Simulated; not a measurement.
A generator proposed this cell of LuScO3.

```xyz
5
Lattice="3.7870 0.0000 0.0000 0.0000 3.7870 0.0000 0.0000 0.0000 3.9394" Properties=species:S:1:pos:R:3 pbc="T T T"
Lu    1.8935    1.8935    1.9697
Sc    0.0000    0.0000    0.0000
O     0.0000    0.0000    1.9697
O     1.8935    0.0000    0.0000
O     0.0000    1.8935    0.0000
```

These are results of DFT PBE, scalar-relativistic, plane waves, PAW, not measurements. Plane waves to 420 eV, a k mesh through Γ of 4×4×4 on the computed 5-atom cell and Gaussian smearing (0.10 eV); no spin polarisation.

Energies over the elements count from the elements' standard structures at the same level (O₂ as a molecule), with no fitted energy shifts.

Q: Estimate its pressure, forces and energy as it stands.

A: The pressure is 26.0 GPa (the mean over three directions, positive in compression), the largest force is 0.00 eV/Å (symmetry fixes the atoms), and the energy is −2.77 eV/atom against the elements. The shortest distance is 1.89 Å.

Q: Is it a good guess?

A: A fair one: relaxing gains about 0.12 eV/atom in 9 ionic steps and ends at −2.895 eV/atom on the finer mesh. The symmetry goes from P4/mmm (No. 123) to Pm-3m (No. 221). The end has the cubic perovskite type. The volume per atom grows by 13.0 %, from 11.3 to 12.8 Å³. The shortest distance goes from 1.89 Å (Sc–O) to 2.00 Å (Sc–O). Conventional cell: a = 3.997 Å. Around Lu lie 12 O at 2.83 Å and 8 Sc at 3.46 Å; Sc has 6 O at 2.00 Å and 8 Lu at 3.46 Å; O has 2 Sc at 2.00 Å, 4 Lu at 2.83 Å and 8 O at 2.83 Å.

The last run used an 8×8×8 mesh for its 5-atom cell and Gaussian smearing of 0.02 eV. The relaxation can't lower the symmetry of the start, and the grade says only how near the guess is to its own end. Symmetry constrained the relaxation, so the result can be a saddle point.

Wall time of the runs with 5 atoms in the input, where recorded: PBE single point, 2.2 s; PBE cell relaxation (2 runs), 12 to 19 s each. They ran on one thread of Arm Neoverse V2. Launch command: `dft run input.yaml --threads 1 --pin off --max-ram 2048MiB --backend cpu --events-out ev --progress --plain --runs-dir out`. Each time covers all that its run computed. The hosts were shared, and the program was a development build.
